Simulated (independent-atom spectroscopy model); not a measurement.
## X-ray reflectivity of La / SrTiO₃

Model calculation of the specular X-ray reflectivity by Parratt recursion with Névot-Croce roughness and Henke factors; no beam divergence or background; θ is the grazing angle of incidence, not 2θ. Photon energy 17479.3 eV; layers from the top.

| layer | density (g/cm³) | thickness (nm) | roughness of its top (nm) |
| --- | --- | --- | --- |
| La | 5.64 | 9.63 | 0.67 |
| SrTiO₃ | 5.12 | substrate | 0.84 |

(θ (°), log₁₀ R): (0.100, -0.04), (0.150, -0.55), (0.200, -1.54), (0.250, -2.10), (0.300, -2.52), (0.350, -2.88), (0.400, -3.20), (0.450, -3.50), (0.500, -3.78), (0.550, -4.05), (0.600, -4.31), (0.650, -4.57), (0.700, -4.83), (0.750, -5.09), (0.800, -5.35), (0.850, -5.61), (0.900, -5.87), (0.950, -6.14), (1.000, -6.41), (1.050, -6.69), (1.100, -6.97), (1.150, -7.26), (1.200, -7.55), (1.250, -7.85), (1.300, -8.16), (1.350, -8.47), (1.400, -8.79)

The reflectivity stays below one half from 0.15° on. Away from its ends the grid shows no minima deeper than 0.02 in log₁₀ R, and log₁₀ R is -8.8 at 1.4°.
